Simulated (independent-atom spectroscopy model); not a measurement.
Simulated microprobe data: single-scattering Monte Carlo (8000 tracks, Dirac elastic cross sections, Joy-Luo stopping), k-ratios against notional pure-element standards, absorption on the way out, no fluorescence or Coster-Kronig feeding. H to Be give no line.

Question: At 20 keV and take-off angle 40° a compound of density 9.131 g/cm³ gives the k-ratios Tb Lα 0.311, Ni Kα 0.685. It holds only these elements. What is its simplest formula?

Answer: The composition follows by iterating the matrix correction: TbNi₅, with mass fractions Tb 35.1 %, Ni 64.9 %. The matrix corrections, mass fraction over k-ratio, are Tb 1.13, Ni 0.95; the escaping fractions of the generated X-rays are Tb 0.95, Ni 0.97.

Run: 0.68 s of CPU time on 1 thread of Intel(R) Xeon(R) Processor @ 2.60GHz (shared host), peak memory 0.87 GiB. The time includes the standards where they had not yet been cached.
